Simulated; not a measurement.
The relaxed structure here is a generated cell of WC: the first start was made by placing the elements on the sites of a structure type, and the end was not matched to a known phase here, so it may be hypothetical. Known forms of WC include space group No. 187.

The end point of a relaxation of WC. Method: PBE (plane waves to 420 eV, PAW, scalar-relativistic).

```
CELL_PARAMETERS angstrom
      5.41381     0.00000     0.00000
      0.00000     3.97220     0.00000
      0.00000     0.00000     4.09862
ATOMIC_POSITIONS crystal
  W  0.20961 0.25000 0.10226
  W  0.29039 0.75000 0.60226
  W  0.79039 0.75000 0.89774
  W  0.70961 0.25000 0.39774
  C  0.12017 0.25000 0.59425
  C  0.37983 0.75000 0.09425
  C  0.87983 0.75000 0.40575
  C  0.62017 0.25000 0.90575
```

### Question
Find the space group and the Wyckoff positions (tolerance 0.01 Å).

### Answer
Space group Pnma (No. 62); a = 5.4138 Å, b = 3.9722 Å, c = 4.0986 Å, α = β = γ = 90.00°

```csv
atom,site,symmetry,x,y,z
W,4c,.m.,0.2096,0.2500,0.1023
C,4c,.m.,0.1202,0.2500,0.5942
```

### Question
Give the shortest distances between elements (the closest pairs, up to four, under 3.6 Å).

### Answer
C–W 2.07 Å; C–C 2.50 Å; W–W 2.89 Å.

```yaml
volume_per_atom: 11.02 Å³
density: 14.76 g/cm³
band_gap: zero (metallic)
Density of states at the Fermi level: about 0.28 states/eV/atom (0.05 eV Fermi–Dirac broadening, 9×12×11 k-mesh)
```

No spin polarisation in the result.

The run could not lower the symmetry of its start; a shaken copy of this end point relaxes with PBE to P4₂/mcm (No. 132), 0.23 eV/atom lower.
